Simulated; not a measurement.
Task: Monolayer BiGaSe3 (polar In2Se3 (zinc-blende-like, planes Se-Ga-Se-Bi-Se)-type, P3m1 in the vacuum cell, 5 atoms) is relaxed with PBE in a plane-wave PAW code. What in-plane lattice and thickness result?

Result: a = 4.063 Å; 6.94 Å between the outermost nuclei.

Band gap: 0.26 eV (indirect). Valence-band maximum: on the K–Γ line, 67 % of the way from K. Conduction-band minimum: at Γ. Ionisation potential (Kohn–Sham): 5.92 from the upper, 5.13 eV from the lower vacuum level. Electron affinity (Kohn–Sham): 5.66 from the upper, 4.87 eV from the lower vacuum level. Electron effective mass, in the valley at Γ: 0.14 mₑ. Hole effective mass with spin–orbit coupling, in the valley on the K–Γ line, 70 % of the way from K: 1.0 along x, 1.2 along y (mₑ; x is along a lattice vector, and the line of the valley taken runs oblique to both axes, so these are not the principal masses). Step of the vacuum level across the layer: 0.79 eV. Gap with spin–orbit coupling: 0.23 eV.

The layer was typed in or built on a layer type; whether it exists free-standing was not checked. Symmetry was held in the PBE relaxation; whether a distortion lowers the energy is not shown. Scalar-relativistic: spin–orbit coupling is off unless named, which matters more the heavier the elements.

Potentials: the later of the program's two PAW sets.
